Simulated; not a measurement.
Problem. Each is relaxed and computed with an electronic-structure code at the r²SCAN level (PAW). Which is the only metal?
A. ZnGeAs2, chalcopyrite
B. CoGe2, Cmce (Co on 8d, Ge on 8f, Ge on 8e)
C. SiGe, Pmma (Si on 2e, Si on 2f, Ge on 2e, Ge on 2f)
D. SiO2, Cmce (Si on 4a, O on 8f)

Solution. B, CoGe2, Cmce (Co on 8d, Ge on 8f, Ge on 8e). CoGe2: metal; SiGe: gap 0.55 eV (indirect); SiO2: gap 7.32 eV (indirect); ZnGeAs2: gap 0.60 eV (direct). Typed or built starts, not in the databases checked: SiGe, Pmma (Si on 2e, Si on 2f, Ge on 2e, Ge on 2f). Not the usual ambient phase: SiO2, Cmce (Si on 4a, O on 8f). Standing as an ambient phase not checked: CoGe2, Cmce (Co on 8d, Ge on 8f, Ge on 8e); ZnGeAs2, chalcopyrite. Unstable at this level: SiO2, Cmce (Si on 4a, O on 8f). All cells were relaxed under the symmetry of their starts (and spin orders); stability against distortions was not tested throughout. Rows with no word on spin ran without spin polarisation. Scalar-relativistic: spin–orbit coupling is off unless named, which matters more the heavier the elements.

Potentials: the later of the program's two PAW sets.
